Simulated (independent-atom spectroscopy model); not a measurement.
# Li₃Mn₂SnO₆: microprobe k-ratios

Material: Li₃Mn₂SnO₆, density 4.565 g/cm³ (from a DFT-relaxed cell). Simulated microprobe data: single-scattering Monte Carlo (8000 tracks, Dirac elastic cross sections, Joy-Luo stopping), k-ratios against notional pure-element standards, absorption on the way out, no fluorescence or Coster-Kronig feeding. H to Be give no line. Absorption of lines under 1 keV comes from tables that are poor there, so their k-ratios are uncertain by tens of per cent; lines near an edge of the matrix are ill-defined too.

Beam 20 keV at normal incidence, take-off angle 40°.

```
 line  mass share (%)  k-ratio  k / mass fraction  escaping fraction  mean depth (nm)
Mn Kα            31.8    0.286               0.90               0.92              540
Sn Lα            34.4    0.306               0.89               0.89              600
 O Kα            27.8    0.167               0.60               0.27              690
```

Run: 0.67 s of CPU time on 1 thread of Intel(R) Xeon(R) Processor @ 2.60GHz (shared host), peak memory 0.87 GiB. The time includes the standards where they had not yet been cached.
